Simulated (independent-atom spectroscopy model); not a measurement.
Simulated ion backscattering from a thin film (Rutherford cross sections with L'Ecuyer screening, mean atomic weights, no energy loss or resonances); ideal resolution, and atoms about as light as the ion give no peak. Conditions: 2.3 MeV ⁴He ions, scattering angle 150°.

Question: Which composition gives this spectrum?

```tsv
energy (keV)	relative intensity
1506	18.4
2002	35.6
2132	100.0
```

In this model the signal per atom, relative to the largest, is 0.0459 for the peak at 1506, 0.356 for the peak at 2002, 1.00 for the peak at 2132.

A. Ag₂AuCl₅
B. Ag₂Au₂Cl₅
C. AgAuCl₄
D. Ag₂AuCl₂

Answer: C. Assignments: 1506 Cl, 2002 Ag, 2132 Au. Intensity over signal per atom gives Cl 18.4/0.0459 ≈ 400, Ag 35.6/0.356 ≈ 100, Au 100.0/1.00 ≈ 100, in the ratio 4 : 1 : 1.
